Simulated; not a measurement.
# DFT+U series on CrIr3 (Pm-3m)

```
CELL_PARAMETERS angstrom
3.81414 0.00000 0.00000
0.00000 3.81414 0.00000
0.00000 0.00000 3.81414
ATOMIC_POSITIONS crystal
Cr 0.00000 0.00000 0.00000
Ir 0.00000 0.50000 0.50000
Ir 0.50000 0.50000 0.00000
Ir 0.50000 0.00000 0.50000
```

The source of the geometry is a structure from the Materials Project; atoms and cell stay fixed.

Common settings: PBE, 9×9×9 k mesh, Fermi–Dirac smearing of 0.05 eV. PAW means the program on its default frozen-core files; LAPW is all-electron LAPW. Site moments are integrated in spheres about the atoms, whose radii differ between the methods. Start moments of the first PAW run (μB): Cr1 -3, Ir2 0.8, Ir3 0.8, Ir4 0.8.

The largest moment can sit on different atoms in different rows. U is Dudarev's effective value on Löwdin-orthogonalised free-atom orbitals with fully localised double counting, unless a row says otherwise (a row with U and J takes Liechtenstein's form); the search for lower states is left at its default. Gaps are Kohn–Sham gaps on the k mesh over both spins.

Without U, PAW counts the shell on its file's own orbitals, so that entry can be offset from the others.

| run | largest site moment PAW (μB) | largest site moment LAPW (μB) | gap PAW (eV) | gap LAPW (eV) | Cr d electrons PAW | electrons LAPW | P PAW (GPa) | P LAPW (GPa) |
| --- | --- | --- | --- | --- | --- | --- | --- | --- |
| no U | 1.69 | 1.74 | metal | metal | 5.12 | 5.12 | 1.3 | 1.3 |
| U = 3 eV on Cr d and Ir d | 3.20 | 3.33 | metal | metal | 4.89 | 4.89 | 12.9 | 12.8 |
| U = 6 eV on Cr d and Ir d | 3.78 | 3.96 | metal | metal | 4.83 | 4.83 | 25.5 | 25.4 |
| U = 8 eV on Cr d and Ir d | 4.02 | 4.18 | metal | metal | 4.95 | 4.91 | 62.4 | 63.0 |
| U = 6 eV on Cr d, around-mean-field double counting | ? | – | metal | – | 4.96 | – | ? | – |

**Question.** Fill in "largest site moment PAW (μB)" for the row "U = 6 eV on Cr d, around-mean-field double counting".

**Answer.** 0.20.

**Question.** Fill in "P PAW (GPa)" for the row "U = 6 eV on Cr d, around-mean-field double counting".

**Answer.** 13.7.

PAW and LAPW ended in different states for: U = 8 eV on Cr d and Ir d. With U on an open shell several self-consistent fillings exist, and such rows don't measure the error of the PAW files.

**Question.** Give the eigenvalues of the occupation matrix of Cr1 d for «U = 6 eV on Cr d and Ir d» by PAW.

**Answer.** Majority spin: 0.86, 0.86, 0.86, 0.95, 0.95. Minority spin: 0.05, 0.05, 0.08, 0.08, 0.08.

Spin–orbit coupling is left out although heavy atoms are present. In at least one run the program's final test of stability wasn't made or came to no verdict. The magnetic state is the one that this cell and start allow. It needn't be the compound's measured order, which may need a larger cell or be absent. Left out because it may lie on a higher state: LAPW, U = 6 eV on Cr d, around-mean-field double counting.

Run times: 9 timed runs behind this (inputs of 4 atoms) needed 8.5 s to 19 min of wall time each (median 2.6 min), on 2 threads of Arm Neoverse V2. Launch command: `dft run input.yaml --threads 2 --pin off --max-ram 6144MiB --backend cpu --events-out ev --progress --plain --runs-dir out`. The hosts were shared, so the times are rough. The program was a development build.
